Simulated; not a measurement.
NiO (nearly rock salt), relaxed with PBEsol (plane waves, PAW): a = 2.923 Å, b = 2.923 Å, c = 7.087 Å, α = 90.00°, β = 90.00°, γ = 120.00°.

| Item | Result |
|---|---|
| gap (eV) | 0.72 |
| ΔH_f (eV/atom) | -0.61 |
| B₀ by P(V) fit (GPa) | 223 |
| K_Hill (GPa) | 223 |
| G_Hill (GPa) | 76.1 |
| electron conductivity mass (mₑ) | 0.90 |
| Θ_D (K) | 532 |
| spin order and moments (μB) | antiferromagnetic; net 0.00 per atom; largest site about 1.3 |

Question: The same phase is relaxed and computed with r²SCAN in the same code. What are the cell and these values now?

Answer: a = 2.948 Å, b = 2.948 Å, c = 7.190 Å, α = 90.00°, β = 90.00°, γ = 120.00°.

gap (eV): 2.37
ΔH_f (eV/atom): -1.15
B₀ by P(V) fit (GPa): 217
K_Hill (GPa): 217
G_Hill (GPa): 101
electron conductivity mass (mₑ): 1.1
Θ_D (K): 612
spin order and moments (μB): antiferromagnetic; net 0.00 per atom; largest site about 1.5

Spin orders computed, not proven ground states: NiO, nearly rock salt with PBEsol antiferromagnetic; NiO, nearly rock salt with r²SCAN antiferromagnetic. All cells were relaxed under the symmetry of their starts (and spin orders); stability against distortions was not tested throughout. No Hubbard U is applied.

Potentials: the later of the program's two PAW sets.

The program is a plane-wave DFT code.

Formation energies count from the lowest solids of the elements computed at the same level, not from gases.
